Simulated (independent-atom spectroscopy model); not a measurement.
**Data sheet for V₂CoS₄ from an independent-atom model**

Density 4.629 g/cm³ (from a DFT-relaxed cell); formula mass 289 g/mol; mass fractions V 35.2 %, Co 20.4 %, S 44.4 %.

**X-ray fluorescence.** Calculated with the Sherman equation for a thick sample under monochromatic light: primary fluorescence only, ideal detector. Only a fixed set of main lines is modelled (Kα, Kβ; from Sc Lℓ, Lη, Lα, Lβ1-4,6,15, Lγ1-3; from Gd Mα and Mβ, which are rough), and Siegbahn partners within 80 eV are merged at their weighted mean. Lines under 1 keV or 0.3 % are left out.

Conditions: 40 keV photons, incidence 45°, take-off 45° from the surface.

```tsv
energy (keV)	assignment	relative intensity	depth (μm)
2.307	S Kα1,2	3.0	2.4
4.950	V Kα1,2	58.7	6.7
5.427	V Kβ1,3	9.9	8.6
6.925	Co Kα1,2	100.0	7.9
7.649	Co Kβ1,3	17.6	10
```

The depth is the 1/e sampling depth of each line in this geometry.

**Photoelectron survey.** Simulated without chemical shifts from Dirac-Slater cross sections, dipole angular factors and TPP-2M paths; analyser transmission is flat. The TPP-2M gap parameter is set to 0, which shortens the paths if the solid is an insulator. At this photon energy non-dipole terms are ignored and TPP-2M is extrapolated. Listed are full shells bound by more than 14 eV, with kinetic energy above 150 eV and area above 1 % of the strongest (a doublet is listed only if both partners pass the cuts on binding and kinetic energy, and then whole if its stronger partner passes 1 %); Auger lines and the 2s levels of N, O and F are left out, and shallow levels are bands in real solids.

Conditions: photon energy 9251.7 eV, 54.7° between source and analyser.

Peaks as binding energy (eV) (assignment, relative intensity): 66.3 (V 3s, 2.1), 101.0 (Co 3s, 1.9), 230.9 (S 2s, 7.4), 512.1 (V 2p3/2, 4.3), 519.8 (V 2p1/2, 2.3), 626.7 (V 2s, 14.2), 778.1 (Co 2p3/2, 5.1), 793.2 (Co 2p1/2, 2.8), 925.1 (Co 2s, 11.9), 2472.0 (S 1s, 86.8), 5465.0 (V 1s, 100.0), 7709.0 (Co 1s, 41.3).

**Core-loss edges.** Simulated for a thin specimen: atoms × partial cross section (first Born approximation, Dirac-Hartree-Slater continuum), single scattering, no white lines or giant resonances. Listed are K, p, d and f edges from 35 to 3200 eV; where a pair is split by more than 0.35 of the window only the lower edge is given, and overlap of windows is ignored.

Conditions: 300 keV beam, collection semi-angle 50 mrad, window 200 eV.

```csv
edge (eV),assignment,relative intensity,cross section (b)
37,"V M2,3",71.3,87900
59,"Co M2,3",20.6,50800
162,"S L2,3",100.0,61600
512,"V L2,3",8.3,10300
778,"Co L2,3",1.9,4750
2472,S K,0.21,127
```

**Electron mean free paths.** Computed with TPP-2M (inelastic) and free-atom Dirac partial waves (elastic, transport); the effective attenuation length for overlayers is L = λ(1 − 0.738 ω) with albedo ω = λ/(λ + λ_tr). The TPP-2M gap parameter is set to 0, which shortens the paths if the solid is an insulator. Both formulas are extrapolated above 2 keV.

TPP-2M valence count per formula unit: 43; free-electron plasmon energy 23.9 eV.

| energy (eV) | inelastic λ (nm) | elastic (nm) | transport (nm) | albedo | attenuation length (nm) |
| --- | --- | --- | --- | --- | --- |
| 200 | 0.679 | 0.370 | 0.988 | 0.407 | 0.475 |
| 300 | 0.856 | 0.456 | 1.51 | 0.362 | 0.628 |
| 575 | 1.32 | 0.656 | 3.34 | 0.284 | 1.05 |
| 1400 | 2.58 | 1.13 | 11.4 | 0.184 | 2.23 |
| 2000 | 3.41 | 1.43 | 19.4 | 0.150 | 3.04 |
| 2630 | 4.26 | 1.72 | 29.6 | 0.126 | 3.86 |
| 3000 | 4.74 | 1.89 | 36.3 | 0.116 | 4.33 |
| 5000 | 7.22 | 2.75 | 81.9 | 0.081 | 6.79 |
